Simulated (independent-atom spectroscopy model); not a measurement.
# LiErSe₂: X-ray fluorescence

Material: LiErSe₂, density 6.127 g/cm³ (from a DFT-relaxed cell). Calculated with the Sherman equation for a thick sample under monochromatic light: primary fluorescence only, ideal detector. Only a fixed set of main lines is modelled (Kα, Kβ; from Sc Lℓ, Lη, Lα, Lβ1-4,6,15, Lγ1-3; from Gd Mα and Mβ, which are rough), and Siegbahn partners within 80 eV are merged at their weighted mean. Lines under 1 keV or 0.3 % are left out.

Conditions: 12 keV photons, incidence 45°, take-off 45° from the surface.

| energy (keV) | assignment | relative intensity | depth (μm) |
| --- | --- | --- | --- |
| 1.405 | Er Mα1,2 | 2.4 | 0.88 |
| 6.151 | Er Lℓ | 3.6 | 3.6 |
| 6.944 | Er Lα1,2 | 100.0 | 4.4 |
| 7.058 | Er Lη | 1.6 | 4.5 |
| 7.745 | Er Lβ4 | 10.0 | 5.1 |
| 7.811 | Er Lβ1 | 70.7 | 5.2 |
| 7.909 | Er Lβ6 | 1.2 | 5.2 |
| 7.939 | Er Lβ3 | 14.1 | 5.3 |
| 8.189 | Er Lβ2,15 | 21.2 | 5.5 |
| 9.088 | Er Lγ1 | 10.5 | 4.3 |
| 9.412 | Er Lγ2,3 | 4.5 | 3.9 |

The depth is the 1/e sampling depth of each line in this geometry.

No peak is listed for Li, Se: its lines are not excited, lie outside the range or fall under the cut.
